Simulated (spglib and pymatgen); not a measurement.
A powder of HfSiO$_{4}$ is tetragonal.

Simulated powder pattern, Ag Kα, λ = 0.560885 Å (kinematic, ideal powder, no thermal factors, no anomalous dispersion; the 18 strongest lines at most, above 1 %, up to 2θ = 30°):

| 2θ (°) | I/Imax (%) |
|---|---|
| 7.29 | 87 |
| 9.82 | 100 |
| 12.24 | 36 |
| 12.84 | 79 |
| 13.90 | 24 |
| 15.72 | 27 |
| 16.95 | 20 |
| 18.56 | 26 |
| 18.97 | 73 |
| 19.63 | 13 |
| 19.71 | 19 |
| 21.04 | 11 |
| 22.07 | 18 |
| 23.60 | 23 |
| 23.85 | 17 |
| 25.31 | 14 |
| 25.85 | 14 |
| 27.49 | 18 |

Q: Index the lines and give the lattice centring and cell parameters.

A: Centring I, a = 6.5534 Å, b = 6.5534 Å, c = 5.9645 Å, α = 90.00°, β = 90.00°, γ = 90.00°. Lines: 7.29° (101), 9.82° (200), 12.24° (211), 12.84° (112), 13.90° (220), 15.72° (301), 16.95° (103), 18.56° (321), 18.97° (312), 19.63° (213), 19.71° (400), 21.04° (411), 22.07° (420), 23.60° (332), 23.85° (204), 25.31° (431)+(501), 25.85° (224), 27.49° (512). The structure behind the pattern has space group I4₁/amd, origin choice 1 (No. 141); the lines alone need not fix it.

The structure is the DFT-relaxed one (GGA, GGA+U or r2SCAN) of Materials Project entry mp-4609. Analysis: spglib and pymatgen, 0.01 Å.
